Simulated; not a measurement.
Polymorphs of LaOF, each relaxed with plane-wave PAW PBE:

A: P4/nmm
a = b = 4.0949 Å, c = 5.8633 Å, α = β = γ = 90.00°

| atom | site | symmetry | x | y | z |
|---|---|---|---|---|---|
| La | 2c | 4mm | 0.0000 | 0.5000 | 0.2858 |
| O | 2b | -4m2 | 0.5000 | 0.5000 | 0.5000 |
| F | 2a | -4m2 | 0.0000 | 0.0000 | 0.0000 |

B: R-3m
a = 4.0656 Å, b = 4.0656 Å, c = 20.3740 Å, α = 90.00°, β = 90.00°, γ = 120.00°

```tsv
atom	site	symmetry	x	y	z
La	6c	3m	0.0000	0.0000	0.2587
O	6c	3m	0.0000	0.0000	0.3767
F	6c	3m	0.0000	0.0000	0.1288
```

Put the candidates in order of energy per atom at 0 K, lowest first, for PBE.

A (+0 meV/atom), B (+5 meV/atom)

Give each one's gap.

A 4.58 eV; B 4.24 eV.

Standing as an ambient phase not checked: A; B. All cells were relaxed under the symmetry of their starts (and spin orders); stability against distortions was not tested throughout. Spin–orbit coupling is left out wherever it is not named.

Energies hold the estimated change up to a 700 eV cutoff; steps of a few meV lie near the error of the meshes.

Potentials: the later of the program's two PAW sets.
